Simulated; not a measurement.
Here is the system:

TaAl:
```
TaAl
1.0
    3.19621     0.00000     0.00000
    0.00000     3.19621     0.00000
    0.00000     0.00000     3.19621
Ta Al
1 1
Cartesian
  0.00000   0.00000   0.00000
  1.59811   1.59811   1.59811
```

This is the PBEsol-relaxed structure.

### Question
All from DFT-PBEsol with PAW potentials, unless another level is named. Estimate the bulk modulus (Birch–Murnaghan fit).

### Answer
161 GPa.

### Question
And the elastic constants (relaxed ions, GPa)?

### Answer
C11 = 2.1, C12 = 242, C44 = 54.4.

### Question
Predict the highest zone-centre frequency.

### Answer
296 cm⁻¹.

Space group Pm-3m (CsCl type). The start of the workflow was typed in or built on a structure type; neither database checked (COD, Materials Project) lists it. Whether it is the stable phase at ambient conditions was not checked. Symmetry was held in the PBEsol relaxation. At this level the phase is mechanically unstable. No spin polarisation was allowed. As this level gives no gap, shear constants depend on the k-mesh and smearing (Fermi–Dirac, 0.1 eV here). As this level gives no gap, phonon frequencies hold no LO–TO term and depend on the k-mesh and smearing (Fermi–Dirac, 0.1 eV here). Scalar-relativistic: spin–orbit coupling is off unless named, which matters more the heavier the elements.

Potentials: the earlier of the program's two PAW sets. The files were generated under PBE; for other functionals the program regenerates the frozen cores, and for LDA and PBEsol the local potential too.
